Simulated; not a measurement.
**How the vibrations of ZrRh3 change with volume**

Computed with DFT LDA, scalar-relativistic, plane waves, PAW. Settings: 420 eV plane-wave cutoff, Γ-centred 12×12×12 mesh, Fermi-Dirac smearing of 0.15 eV. No spin polarisation. Phonons by linear response, acoustic sum rule imposed.

Relaxed structure:
```
Zr Rh
1.0
     3.87871    0.00000    0.00000
     0.00000    3.87871    0.00000
     0.00000    0.00000    3.87871
Zr Rh
1 3
Direct
  0.00000 0.00000 0.00000
  0.00000 0.50000 0.50000
  0.50000 0.00000 0.50000
  0.50000 0.50000 0.00000
```

In a metal, frequencies depend on the k mesh and the smearing, soft modes most.

Cells at 0.98 and 1.02 times the equilibrium volume were relaxed in shape and atoms as far as symmetry leaves them free; γ = −d ln ν / d ln V, modes matched by rank.

Question: Give the optical frequencies at Γ (cm⁻¹) at the three volumes and the mode Grüneisen parameters.

Answer:
```
0.98 V    V  1.02 V     γ  degeneracy
   168  160     152  2.47           3
   189  181     173  2.15           3
   234  222     210  2.67           3
```

Question: What pressures hold the two strained cells, and what bulk modulus follows?

Answer: 5.34 GPa at 0.98 V and -4.77 GPa at 1.02 V, so B = −dP/d ln V ≈ 253 GPa.

Wall-clock times, where recorded: LDA single point (2 runs, 4 atoms), 5.6 to 5.8 s each; LDA cell relaxation (4 atoms), 29 s; LDA phonon run (3 runs), 3 to 3.2 min each. They ran on one thread of Intel Xeon Platinum 8488C (Sapphire Rapids). Each time covers all that its run computed. The hosts were shared with other jobs. The program was a development build.
